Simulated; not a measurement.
Input and command of a plane-wave DFT calculation:

```yaml
crystal:
  lattice:
    - [3.2529080758, 0.0, 0.0]
    - [0.0, 3.2529080758, 0.0]
    - [0.0, 0.0, 3.2529080758]
  atoms:
    - { symbol: Sc, position: [0.5, 0.5, 0.5] }
    - { symbol: Pd, position: [0.0, 0.0, 0.0] }
basis:
  ecutwfc: 500
kpoints:
  mp_grid: { grid: [12, 12, 12] }
hamiltonian:
  xc: r2scan
scf:
  occupations: { method: gaussian, width: 0.1 }
output:
  forces: true
  stress: true
  eigenvalues: true
relax:
  adjacent_minimum: "off"
  f_tol: 0.008
  max_steps: 50
  cell: { stress_tol: 0.08, p_target: 5.0 }
```

```bash
dft run input.yaml --threads 1 --pin off --max-ram 2560MiB --backend cpu --events-out ev --progress --plain --runs-dir out
```

Processor: Arm Neoverse V1, 1 thread, on a host shared with other jobs.

Estimate time, memory and problem size.

About 25 s on 1 thread of Arm Neoverse V1, on a shared host, peak memory 0.41 GiB. It solves 19 bands at 84 k points (the mesh reduced by symmetry) with about 895 plane waves (on the last cell), in 25 SCF iterations over 4 ionic steps.
